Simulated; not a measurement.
## Pressure against volume in CdO₂

The structure comes from a proposed guess, relaxed at this level; another structure or a mixture of phases may lie lower.

Theory: DFT PBE, scalar-relativistic, plane waves, PAW. Settings of the last relaxation (12-atom cell): 420 eV, 6×6×6 k points, Gaussian smearing of 0.02 eV, no spin polarisation.

```
Cd O
1.0
     5.38983    0.00000    0.00000
     0.00000    5.38983    0.00000
     0.00000    0.00000    5.38983
Cd O
4 8
Cartesian
  0.0000 0.0000 0.0000
  0.0000 2.6949 2.6949
  2.6949 0.0000 2.6949
  2.6949 2.6949 0.0000
  3.1270 4.9578 0.4321
  2.2628 0.4321 4.9578
  4.9578 0.4321 3.1270
  0.4321 4.9578 2.2628
  0.4321 3.1270 4.9578
  4.9578 2.2628 0.4321
  3.1270 3.1270 3.1270
  2.2628 2.2628 2.2628
```

The cell was set to several volumes, with shape and atoms relaxed at each where symmetry leaves them free. Pressure is positive in compression, and energies count from the lowest row.

| row | V (Å³/atom) | P (GPa) | ΔE (meV/atom) | gap on mesh (eV) |
| --- | --- | --- | --- | --- |
| 1 | 11.482 | 18.45 | 79.2 | 1.63 |
| 2 | 11.874 | 12.52 | 41.6 | 1.55 |
| 3 | 12.265 | ? | ? | ? |
| 4 | 12.657 | 3.42 | 3.9 | 1.38 |
| 5 | 13.048 | -0.02 | 0.0 | 1.27 |
| 6 | 13.439 | -2.91 | 3.7 | 1.17 |
| 7 | 13.831 | -5.30 | 13.8 | 1.07 |
| 8 | 14.353 | -7.85 | 35.4 | 0.92 |

**Question.** Find B = −V·ΔP/ΔV from rows 4 and 6 and from rows 1 and 2, and from the two its slope B′ and its value B0 at zero pressure.

**Answer.** Rows 4 and 6 give −(12.657 + 13.439)/2 × (-2.91 − (3.42))/(13.439 − 12.657) = 105.6 GPa at a mean pressure of 0.25 GPa. Rows 1 and 2 give −(11.482 + 11.874)/2 × (12.52 − (18.45))/(11.874 − 11.482) = 176.7 GPa at a mean pressure of 15.48 GPa. So B′ = (176.7 − 105.6)/(15.48 − (0.25)) = 4.67 and B0 = 105.6 − 4.67 × (0.25) = 104.4 GPa. A third-order Birch–Murnaghan fit to all the energies gives B0 = 104.9 GPa and B′ = 5.0.

**Question.** Estimate the pressure and energy of row 3.

**Answer.** From row 5, V0 = 13.048 × (1 + (-0.02)/104.4) = 13.046 Å³/atom. Murnaghan's form P = (B0/B′)·[(V0/V)^B′ − 1] gives (104.4/4.67) × [(13.046/12.265)^4.67 − 1] = 7.47 GPa; the computed pressure is 7.56 GPa, so the estimate is off by -0.09 GPa. The work of compression from row 4, with the mean of the two pressures, gives ΔE = 3.9 + (7.47 + 3.42)/2 × (12.657 − 12.265)/160.2 × 1000 = 17.2 meV/atom (1 eV/Å³ = 160.2 GPa); the computed value is 17.2 meV/atom.

**Question.** Fit the gap against pressure through the other rows and estimate it at the computed pressure of row 3.

**Answer.** Over the 7 rows the mean pressure is 2.6157 GPa and the mean gap is 1.284 eV. The sums of products of deviations are S_xx = 559.1 and S_xy = 14.36, so the slope is 14.36/559.1 = 0.02568 (r = 0.97, rms misfit 0.06 eV). At 7.56 GPa the line gives 1.284 + (0.02568) × (7.56 − 2.6157) = 1.41 eV. The computed value is 1.47 eV, so the line is off by -0.06 eV, no more than the largest miss among the fitted rows (0.10 eV).

Kohn–Sham gaps at this level usually fall short of measured ones. All volumes keep the k mesh of the relaxed cell. A later test with randomly moved atoms came back to the same energy, though modes that don't fit the test's cell weren't probed.

Wall-clock times with 12 atoms in the input, where recorded: PBE cell relaxation (2 runs), 2.1 to 19 s each; PBE relaxation (7 runs), 15 to 17 s each. They ran on one thread of AMD EPYC 9R45 (Zen 5). Launch command: `dft run input.yaml --threads 1 --pin off --max-ram 2560MiB --backend cpu --events-out ev --progress --plain --runs-dir out`. Each time covers all that its run computed. The hosts were shared, so the times are rough. The program was a development build.
